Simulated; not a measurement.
## Relaxing a structure of Hf

The start is a generated trial cell of Hf in the AFLOW prototype A_hP3_152_a (A8, as in Se). The structure is fully relaxed (lattice and positions, P = 0) with PBE (plane waves to 420 eV, PAW, scalar-relativistic). First-step values are on the input's coarse k-mesh.

Input (later rounds restart from its end on a renewed k-mesh):
Input:
```yaml
crystal:
  lattice:
    - [4.0923877, 0, 0]
    - [-2.0461939, 3.5441117, 0]
    - [0, 0, 4.6429508]
  atoms:
    - { symbol: Hf, position: [0.2254, 0, 0.83333333] }
    - { symbol: Hf, position: [0, 0.2254, 0.16666667] }
    - { symbol: Hf, position: [0.7746, 0.7746, 0.5] }
basis: { ecutwfc: 420, ecutrho_ratio: 4, xc_grid: 2, fft_grid_basis: typed }
kpoints: { mp_grid: { grid: [9, 9, 7] } }
hamiltonian:
  xc: pbe
  dispersion: none
  pseudopotentials: { paw: { folder: ./paw }, kind: paw }
scf: { occupations: { method: fermi_dirac, width: 0.05 } }
relax: { f_tol: 0.01, max_steps: 100, cell: { stress_tol: 0.02 } }
output: { forces: true, stress: true }
```

Question: Does the structure survive the relaxation? Give the final space group.

Answer: The space group goes from P3₁21 (No. 152) to Im-3m (No. 229); the end is bcc (W type), with 1 atom in the primitive cell.

Question: By how much does the energy per atom fall from start to end?

Answer: About 2.6 eV/atom.

Question: How does the volume change?

Answer: -0.7 %, from 22.45 to 22.29 Å³/atom.

Question: How do the shortest distances between atoms change?

Answer: The closest pairs of elements (up to four, under 3.6 Å), start → end: Hf–Hf 2.22 → 3.07 Å.

Question: Is the relaxed structure metallic? Give its gap.

Answer: No gap (metallic).

Question: Give the final cell and atomic positions.

Answer: 
```cif
data_Hf2
_chemical_formula_sum 'Hf2'
_space_group_name_H-M_alt 'Im-3m'
_space_group_IT_number 229
_space_group_name_Hall '-I 4 2 3'
_cell_length_a 3.54599
_cell_length_b 3.54599
_cell_length_c 3.54599
_cell_angle_alpha 90.000
_cell_angle_beta 90.000
_cell_angle_gamma 90.000
loop_
_atom_site_label
_atom_site_type_symbol
_atom_site_symmetry_multiplicity
_atom_site_Wyckoff_symbol
_atom_site_fract_x
_atom_site_fract_y
_atom_site_fract_z
_atom_site_occupancy
Hf1 Hf 2 a 0.00000 0.00000 0.00000 1
```
(The calculation used a cell of 1 atom; values per cell refer to that cell.)

Final values are on a 18×18×18 k-mesh of the relaxed cell. The start holds a very short contact (Hf–Hf 2.22 Å). No spin polarisation in the result.

The run could not lose the symmetry of its start.

This is a known allotrope of Hf, reached from a generated start. Known forms of Hf include space group No. 194.
